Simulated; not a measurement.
# Will W and Mo mix in W?

Theory: DFT r2SCAN, scalar-relativistic, plane waves, PAW. Settings: 500 eV cutoff, 12×12×8 k-mesh, Gaussian smearing of 0.10 eV, no spin polarisation.

Reference structure (relaxed):

```yaml
crystal:
  lattice:
    - [-3.16645, 3.16645, 0.00000]
    - [0.00000, -3.16645, -3.16645]
    - [-3.17221, -3.17221, 3.17221]
  atoms:
    - { symbol: W, position: [0.33333, 0.66667, 0.66667] }
    - { symbol: W, position: [0.33333, 0.66667, 0.16667] }
    - { symbol: W, position: [0.66667, 0.33333, 0.83333] }
    - { symbol: W, position: [0.66667, 0.33333, 0.33333] }
    - { symbol: W, position: [0.00000, 0.00000, 0.50000] }
    - { symbol: W, position: [0.00000, 0.00000, 0.00000] }
```

Mo takes some of the 6 W sites (atoms counted from 1 above); cell and atoms relax within the symmetry of each ordered start. Mixing energies are taken at zero smearing, per mixed site, over the two end members in this structure (Im-3m (229); 15.90 and 15.64 Å³/atom), which needn't be the usual structure of either. 

Spin–orbit coupling is left out, which can shift energies with elements as heavy as these.

The lowest cell of each fraction:

| x(Mo) | sites with Mo | ΔH (meV/site) |
| --- | --- | --- |
| 0.333 | 2 5 | -2.3 |
| 0.500 | 1 4 6 | -7.2 |
| 0.667 | 2 3 5 6 | -3.1 |
| 0.833 | 1 2 4 5 6 | -0.7 |

Q: Read these as a regular solution, ΔH = Ω x(1 − x). What Ω does each fraction give, and does one Ω describe them?

A:
```
x(Mo) x(1 − x)  Ω (meV) ideal entropy (k_B/site)
0.333    0.2222      -10                     0.637
0.500    0.2500      -29                     0.693
0.667    0.2222      -14                     0.637
0.833    0.1389       -5                     0.451
```

A least-squares fit gives Ω = -17 meV. The values spread by 24 meV, so the parabola is a rough summary: ordered cells differ in their arrangement as well as their fraction, and the curve can be lopsided.

Q: What does that say about mixing at finite temperature?

A: ΔH < 0 at all fractions computed: these ordered cells lie below the end members, which points to ordering rather than separation on cooling, though a random alloy needn't have ΔH < 0. The scale |Ω|/2k_B = 100 K shows how far up ordering could reach in mean field, but these are already ordered cells, so a random alloy would lie higher. The estimate takes small ordered cells for a random alloy and leaves out vibrations, short-range order, melting and other structures, so it gives a scale, not a phase diagram.

Cost: 8 runs of about 66 core-minutes in all, on Intel Xeon Processor @ 2.50GHz (Skylake/Cascade Lake) (shared hosts).